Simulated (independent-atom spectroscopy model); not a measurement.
**Dy₃ReB₇: ion backscattering**

Material: Dy₃ReB₇, density 9.502 g/cm³ (from a DFT-relaxed cell). Calculated for a thin film: kinematic factor at the mean atomic weight, Rutherford cross section in the laboratory frame with L'Ecuyer screening, area = atoms × cross section. Energy loss, isotope splitting and nuclear resonances are left out, resolution is ideal, and atoms about as light as the ion give no peak.

Conditions: 1 MeV ⁴He ions, scattering angle 170°.

```
energy (keV)  assignment  relative intensity  kinematic factor  cross section (b/sr)
         214           B                 1.0            0.2136                0.0983
         907          Dy               100.0            0.9068                  22.3
         918          Re                42.8            0.9182                  28.6
```

Q: How do the shares of the listed intensity compare with the atomic fractions?

A: Dy: 69.5 % of the intensity, 27.3 % of the atoms; Re: 29.8 % of the intensity, 9.1 % of the atoms; B: 0.7 % of the intensity, 63.6 % of the atoms. The Rutherford cross section grows roughly as Z².
